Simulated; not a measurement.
ErTl₂Cl₂: a bulk modulus from differences

It was reached by relaxing an invented guess, and it needn't be the stable form of this composition.

Method: DFT PBE, scalar-relativistic, plane waves, PAW, and for the lanthanide a 4f-in-core norm-conserving potential. Plane waves to 770 eV, a 12×12×4 mesh through Γ for the 5-atom cell and 0.10 eV Gaussian smearing; no spin polarisation.

```yaml
crystal:
  lattice:
    - [3.55982, 0.00000, 0.00000]
    - [-1.77991, 3.08289, 0.00000]
    - [0.00000, 0.00000, 14.11596]
  atoms:
    - { symbol: Er, position: [0.00000, 0.00000, 0.00000] }
    - { symbol: Tl, position: [0.66667, 0.33333, 0.60476] }
    - { symbol: Tl, position: [0.33333, 0.66667, 0.39524] }
    - { symbol: Cl, position: [0.66667, 0.33333, 0.12222] }
    - { symbol: Cl, position: [0.33333, 0.66667, 0.87778] }
```

The cell was set to several volumes, with shape and atoms relaxed at each where symmetry leaves them free. Pressure is positive in compression, and energies count from the lowest row. No row has a gap on its mesh.

```tsv
row	V (Å³/atom)	P (GPa)	ΔE (meV/atom)
1	27.265	1.67	14.8
2	28.195	?	?
3	29.124	0.55	2.7
4	30.054	0.23	0.6
5	30.983	-0.01	0.0
6	31.913	-0.12	0.3
7	32.842	-0.19	1.1
8	34.082	-0.23	2.4
```

Question: Find B = −V·ΔP/ΔV from rows 4 and 6 and from rows 1 and 3, and from the two its slope B′ and its value B0 at zero pressure.

Answer: Rows 4 and 6 give −(30.054 + 31.913)/2 × (-0.12 − (0.23))/(31.913 − 30.054) = 5.8 GPa at a mean pressure of 0.06 GPa. Rows 1 and 3 give −(27.265 + 29.124)/2 × (0.55 − (1.67))/(29.124 − 27.265) = 17.0 GPa at a mean pressure of 1.11 GPa. So B′ = (17.0 − 5.8)/(1.11 − (0.06)) = 10.67 and B0 = 5.8 − 10.67 × (0.06) = 5.2 GPa. A third-order Birch–Murnaghan fit to all the energies gives B0 = 5.1 GPa and B′ = 17.6.

Question: Estimate the pressure and energy of row 2.

Answer: From row 5, V0 = 30.983 × (1 + (-0.01)/5.2) = 30.923 Å³/atom. Murnaghan's form P = (B0/B′)·[(V0/V)^B′ − 1] gives (5.2/10.67) × [(30.923/28.195)^10.67 − 1] = 0.82 GPa; the computed pressure is 1.05 GPa, so the estimate is off by -0.23 GPa. The work of compression from row 3, with the mean of the two pressures, gives ΔE = 2.7 + (0.82 + 0.55)/2 × (29.124 − 28.195)/160.2 × 1000 = 6.7 meV/atom (1 eV/Å³ = 160.2 GPa); the computed value is 7.2 meV/atom.

No dispersion correction is applied, so the spacing and binding between layers, chains or molecules are poorly described. These runs have no spin–orbit coupling, which can matter for Tl. An odd number of valence electrons (the lanthanide is held trivalent, its 4f shell in the core) allows no gap without spin; another valence of the lanthanide, a larger cell or a magnetic state could open one. All volumes keep the k mesh of the relaxed cell. A later test with randomly moved atoms ended 2 meV/atom higher, in P1 at a loose tolerance, which is no clear verdict on its stability.

The lanthanide is trivalent by construction, without f bands, f moments or other valences.

Time and hardware: 9 of the runs behind this (inputs of 5 atoms; 1 unconverged or failed) lasted 77 s to 5.9 min of wall time each (median 3.8 min), on one thread of Arm Neoverse V2. Among them: PBE fixed-volume relaxation (7 runs), 2.1 to 4.2 min each; PBE cell relaxation, 5.9 min. Launch command: `dft run input.yaml --threads 1 --pin off --max-ram 2816MiB --backend cpu --events-out ev --progress --plain --runs-dir out`. This isn't a like-for-like benchmark. The hosts were shared with other jobs. The program was a development build.
